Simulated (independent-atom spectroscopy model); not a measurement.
# Ion backscattering of EuCu₄Pd

Material: EuCu₄Pd, density 8.97 g/cm³ (from a DFT-relaxed cell). Calculated for a thin film: kinematic factor at the mean atomic weight, Rutherford cross section in the laboratory frame with L'Ecuyer screening, area = atoms × cross section. Energy loss, isotope splitting and nuclear resonances are left out, resolution is ideal, and atoms about as light as the ion give no peak.

Conditions: 3 MeV ⁷Li ions, scattering angle 160°.

```
energy (keV)  assignment  relative intensity  kinematic factor  cross section (b/sr)
        1951          Cu                83.8            0.6504                  1.13
        2322          Pd                53.3            0.7740                  2.87
        2508          Eu               100.0            0.8359                  5.38
```

Problem. How do the shares of the listed intensity compare with the atomic fractions?

Solution. Eu: 42.2 % of the intensity, 16.7 % of the atoms; Cu: 35.3 % of the intensity, 66.7 % of the atoms; Pd: 22.5 % of the intensity, 16.7 % of the atoms. The Rutherford cross section grows roughly as Z².
